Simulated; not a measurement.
MoPt:
```
CELL_PARAMETERS angstrom
      3.14024     0.00000     0.00000
      0.00000     3.14024     0.00000
      0.00000     0.00000     3.14024
ATOMIC_POSITIONS crystal
  Pt 0.00000 0.00000 0.00000
  Mo 0.50000 0.50000 0.50000
```

Relaxed with PBEsol. Special points in fractions of this cell's reciprocal vectors: Γ (0.000, 0.000, 0.000); X (0.000, 0.500, 0.000); M (0.500, 0.500, 0.000); R (0.500, 0.500, 0.500).

### Question
List the band energies nearest the Fermi level at these points for plane-wave PAW PBEsol.

### Answer
In eV from the Fermi level; about four levels below and three above (degenerate sets whole), none deeper than 8.9 eV; … stands for higher levels left out; points with the same levels are listed once.

| k | below | above |
|---|---|---|
| Γ | -6.48 -6.48 -3.45 -3.45 -3.45 | 0.06 0.06 2.45 2.45 2.45 |
| X | -2.55 -0.88 -0.88 -0.57 | 0.91 3.18 … |
| M | -4.98 -4.98 -1.41 -1.18 | 0.45 0.45 0.53 |
| R | -3.39 -3.39 -3.39 -1.34 -1.34 | 2.38 2.38 3.75 |

Space group Pm-3m (CsCl type). The start of the workflow was typed in or built on a structure type; neither database checked (COD, Materials Project) lists it. The cell is hypothetical. The cell was relaxed with PBEsol under the symmetry of its start. At this level the phase is mechanically unstable. No spin polarisation was allowed. Its formation energy is positive at this level, so it is also unstable against separation into the elements. Spin–orbit coupling is left out wherever it is not named.

Potentials: the earlier of the program's two PAW sets. The files were generated under PBE; for other functionals the program regenerates the frozen cores, and for LDA and PBEsol the local potential too.
